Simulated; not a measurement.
Input:

Input:
```yaml
crystal:
  lattice:
    - [-1.24257404, 1.24257404, 5.6383885963]
    - [1.24257404, -1.24257404, 5.6383885963]
    - [1.24257404, 1.24257404, -5.6383885963]
  atoms:
    - { symbol: B, position: [0.75, 0.25, 0.5] }
    - { symbol: C, position: [0.8438702736, 0.8438702736, 0.0] }
    - { symbol: C, position: [0.1561297264, 0.1561297264, 0.0] }
    - { symbol: C, position: [0.5, 0.5, 0.0] }
    - { symbol: C, position: [0.4199402595, 0.9199402595, 0.5] }
    - { symbol: C, position: [0.0800597405, 0.5800597405, 0.5] }
kpoints:
  mp_grid: { grid: [23, 23, 23] }
  band_path:
    path:
      - [[0.0, 0.0, 0.0], [0.0, 0.0, 0.5], [0.25, 0.25, 0.25], [0.0, 0.5, 0.0], [0.0, 0.0, 0.0], [0.5, 0.5, -0.5], [0.2621415617, 0.7378584383, -0.2621415617]]  # Γ-X-P-N-Γ-M-S
      - [[-0.2621415617, 0.2621415617, 0.2621415617], [0.0, 0.0, 0.0]]  # S_0-Γ
      - [[0.0, 0.0, 0.5], [-0.0242831235, 0.0242831235, 0.5]]  # X-R
      - [[0.5, 0.5, -0.0242831235], [0.5, 0.5, -0.5]]  # G-M
    npoints: 12
basis: { xc_grid: 2 }
hamiltonian:
  xc: lda
  pseudopotentials: { kind: paw }
scf:
  n_extra_bands: 12
  convergence: { dr2_threshold: 0.0000000001 }
  occupations: { method: gaussian, width: 0.05 }
checkpoint: { write: metal.run }
output:
  forces: true
  stress: true
  eigenvalues: true
  cutoff_correction: 700 eV
  dos:
    e_range: [-15.0, 12.0]
    de: 0.05
    nscf_kmesh: { grid: [35, 35, 35] }
    projected: { site_lists: { cell: [B, C] } }
```

Output (shortened):

```
basis.fft_grid_basis auto: the FFT boxes are laid along the combinations [[1, 0, 1], [0, 1, 1], [0, 0, 1]] of the cell's own vectors, 2.485, 2.485 and 5.906 Å …
Pseudopotential: B, paw, valence charge 3
Pseudopotential: C, paw, valence charge 4
Functional definition: SPW92
Crystal: 6 atoms, lattice volume = 34.822 Å³
Basis set: ecut = 420 eV, 683 PW (Γ), FFT grids on a1+a3, a2+a3, a3, exchange–correlation on 36×36×80 points (8 copies of the dense FFT grid, shifted against one another)
Bands: 24, of which v1, the nominal top of the filled ones, is band 12 counted from 1 (11 counted from 0)
Symmetry: 8 space group operations
Space group: I-4m2 (ITA 119), of the structure as read, at distance tolerance 3.3e-5 Å
k-points: 936 of 12167 (time reversal used)
SCF iter   1: F=—  HF=-1364.072500 eV  |F-HF|=—  |Δ(HF+E_count)|=         —  Δρ=1.89e-2  dr2=1.68e-1  ethr=1.77e-3  ⟨swp⟩=5.9  Hψ=108471  notcnv=0  defer=967
preconditioner: auto → none
SCF iter   2: F=—  HF=-1364.058270 eV  |F-HF|=—  |Δ(HF+E_count)|=   1.42e-2  Δρ=1.25e-2  dr2=1.16e-1  ethr=7.29e-4  ⟨swp⟩=1.0  Hψ=29952  notcnv=0  defer=1016
SCF iter   3: F=—  HF=-1364.030522 eV  |F-HF|=—  |Δ(HF+E_count)|=   2.77e-2  Δρ=2.42e-3  dr2=1.33e-3  ethr=5.03e-4  ⟨swp⟩=2.3  Hψ=27447  notcnv=0  defer=1319
SCF iter   4: F=—  HF=-1364.029906 eV  |F-HF|=—  |Δ(HF+E_count)|=   6.16e-4  Δρ=5.05e-4  dr2=2.54e-4  ethr=5.80e-6  ⟨swp⟩=2.4  Hψ=35763  notcnv=0  defer=4271
SCF iter   5: F=—  HF=-1364.029841 eV  |F-HF|=—  |Δ(HF+E_count)|=   6.48e-5  Δρ=7.48e-5  dr2=7.91e-7  ethr=1.10e-6  ⟨swp⟩=2.4  Hψ=23099  notcnv=0  defer=4271
SCF iter   6: F=—  HF=-1364.029841 eV  |F-HF|=—  |Δ(HF+E_count)|=   1.43e-7  Δρ=9.81e-6  dr2=1.38e-8  ethr=3.44e-9  ⟨swp⟩=2.3  Hψ=29155  notcnv=0  defer=4975
SCF iter   7: F=—  HF=-1364.029841 eV  |F-HF|=—  |Δ(HF+E_count)|=  2.04e-10  Δρ=1.39e-6  dr2=1.84e-10  ethr=6.00e-11  ⟨swp⟩=2.6  Hψ=27971  notcnv=0  defer=4977
SCF iter   8: F=-1364.029841 eV  HF=-1364.029841 eV  |F-HF|=2.27e-13  |Δ(HF+E_count)|=  5.80e-11  Δρ=1.04e-7  dr2=1.17e-12  ethr=1.00e-12  ⟨swp⟩=8.3  Hψ=89763  notcnv=0
SCF 1 converged in 8 iterations: F = -1364.029841 eV  dr2 = 1.17e-12
NSCF: frozen V_eff on 112 k-points
NSCF: frozen V_eff on 3078 k-points
SCF converged after 8 iterations
Free energy (F): -1364.029841 eV
Harris-Foulkes:  -1364.029841 eV  (|F-HF|=2.27e-13)
Internal energy: -1364.029248 eV  (E = F + TS)
E sigma→0 (E₀):  -1364.029544 eV
Entropy (-TS):   -0.000594 eV (-0.099 meV/atom)
Estimated correction to a cutoff of 700 eV: -0.025964 eV
Fermi energy:    12.168729 eV
--- Per-component energies (eV) ---
  E_band       = 90.314042
  E_kinetic    = 512.747224
  E_local      = -372.543504  (includes V_loc(G=0)·N_el)
  E_nonlocal   = 152.400167
  E_hartree    = 89.398340
  E_xc         = -274.753780
  E_vxc        = -340.265233  (∫ρ·V_xc dr)
  E_paw        = -531.473265  (= ΣΔE_a)
  E_vpaw       = -40.821329  (= ΣTr[D̂ρ^β])
  E_aug_tail   = 0.000040  (compensation charges beyond the density's cutoff)
  E_ewald      = -940.164467
  E_core_change = 0.359997  (= ΣΔE_core)
  E_smearing   = -0.000594  (= −TS)
  E_closure    = 0.000000  (closes the sum)
  Σ components = -1364.029841   (vs F -1364.029841, Δ=0.00e0)
  [band-id]    e_kinetic+e_local+e_nonlocal+2·e_hartree+e_vxc+e_vpaw+e_augmentation_tail = 90.314045   (vs E_band 90.314042, Δ=3.41e-6)
--- Forces (eV/Å), atoms counted from 1 ---
  atom   1  B      0.00000000     0.00000000     0.00000000
  atom   2  C      0.00000000     0.00000000    -0.00002039
  atom   3  C      0.00000000     0.00000000     0.00002039
  atom   4  C      0.00000000     0.00000000     0.00000000
  atom   5  C      0.00000000     0.00000000    -0.00004071
  atom   6  C      0.00000000     0.00000000     0.00004071
  max |Σ_I F_I| component: 8.85e-17 eV/Å
--- Stress (GPa, compression-positive) ---
        0.000405       0.000000       0.000000
        0.000000       0.000405       0.000000
        0.000000       0.000000       0.001747
  P = ⅓ Tr σ = 0.0009 GPa (0.009 kbar)
--- Band table (eV; the first three rows and the last of 936) ---
  k-point 0: bands = ["-8.4965", "-5.1030", "-3.0627", "5.1601", "5.8666", "7.0377", "7.0377", "8.9505", "8.9505", "12.4477", "13.9378", "13.9378", "17.4030", "17.6311", "18.7608", "18.7608", "19.3650", "21.3592", "21.7209", "26.5378", "26.5378", "27.0902", "27.4940", "27.4940"]
  k-point 1: bands = ["-8.4254", "-5.0361", "-2.9960", "5.1219", "5.7800", "6.9360", "6.9685", "8.7668", "8.8169", "12.2222", "13.6518", "13.7785", "17.7274", "17.9226", "18.6933", "18.9776", "19.6893", "21.6638", "21.9704", "26.3154", "26.4334", "27.1364", "27.2932", "27.4817"]
  k-point 2: bands = ["-8.2125", "-4.8364", "-2.7972", "4.9679", "5.4840", "6.6877", "6.8109", "8.3166", "8.4939", "11.6370", "12.9547", "13.3229", "18.4714", "18.5915", "18.7632", "19.5926", "20.5220", "22.4193", "22.6419", "25.7124", "26.0336", "26.9261", "27.1661", "27.4885"]
  k-point 935: bands = ["-8.2109", "-6.2033", "-0.3045", "0.9553", "6.5932", "6.8266", "9.4122", "9.8028", "10.2114", "10.4833", "12.4421", "12.5775", "17.6552", "17.7514", "19.3543", "20.1925", "21.7976", "21.8448", "22.2974", "22.2993", "25.4681", …
```

Cost: very roughly 5 core-minutes on shared cores.

The first step of the workflow began from a Materials Project structure, measured or hypothetical; the Crystallography Open Database copy checked does not list it. Whether it is the stable phase at ambient conditions was not checked. The LDA relaxation kept the symmetry of its start; whether a distortion lowers the energy is not shown.

Potentials: the later of the program's two PAW sets.

The program is a plane-wave DFT code.
